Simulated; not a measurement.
Phonons of SiO$_{2}$ (space group C222_1) at Γ.

SiO2 (space group C222_1)

```
CELL_PARAMETERS angstrom
      2.45001    -4.40186     0.00000
      2.45001     4.40186     0.00000
      0.00000     0.00000     8.13735
ATOMIC_POSITIONS crystal
  Si 0.43271 0.76033 0.06279
  Si 0.56729 0.23967 0.56279
  Si 0.76033 0.43271 0.93721
  Si 0.23967 0.56729 0.43721
  O  0.12862 0.56763 0.94828
  O  0.87138 0.43237 0.44828
  O  0.56763 0.12862 0.05172
  O  0.43237 0.87138 0.55172
  O  0.65411 0.34589 0.75000
  O  0.34589 0.65411 0.25000
  O  0.30286 0.30286 0.50000
  O  0.69714 0.69714 0.00000
```

Method: LDA (plane waves to 420 eV, PAW, scalar-relativistic). Harmonic phonons by density-functional perturbation theory on a 6×6×4 k mesh, in cm⁻¹; i marks imaginary ones, q is in fractions of the reciprocal vectors of the cell shown, and the three acoustic modes at Γ are left out. The non-analytic (LO-TO) term is not included, so polar modes at Γ have their transverse values. SiO2 was relaxed with its symmetry unable to fall. This is one of several known forms of SiO2; the measured ambient cells at hand have space group No. 92 or 136 or 152 or 180.

```
q                                                                                                                                                        wavenumbers (cm⁻¹)
-  ------------------------------------------------------------------------------------------------------------------------------------------------------------------------
Γ  50, 67, 89, 123, 207, 216, 243, 264, 325, 327, 361, 381, 406, 410, 428, 431, 443, 444, 494, 688, 756, 778, 778, 782, 807, 1081, 1082, 1084, 1085, 1103, 1164, 1174, 1255
```

The structure shows no imaginary mode at these points (lowest 50 cm⁻¹ at Γ); other wave vectors were not tested.

Highest mode: 1255 cm⁻¹ at Γ.
